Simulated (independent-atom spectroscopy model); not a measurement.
## Ion backscattering of Lu₂CoGe₆

Material: Lu₂CoGe₆, density 8.268 g/cm³ (from a DFT-relaxed cell). Calculated for a thin film: kinematic factor at the mean atomic weight, Rutherford cross section in the laboratory frame with L'Ecuyer screening, area = atoms × cross section. Energy loss, isotope splitting and nuclear resonances are left out, resolution is ideal, and atoms about as light as the ion give no peak.

Conditions: 2.3 MeV ⁴He ions, scattering angle 160°.

| energy (keV) | assignment | relative intensity | kinematic factor | cross section (b/sr) |
| --- | --- | --- | --- | --- |
| 1767 | Co | 7.2 | 0.7681 | 0.750 |
| 1857 | Ge | 61.2 | 0.8073 | 1.06 |
| 2105 | Lu | 100.0 | 0.9151 | 5.18 |
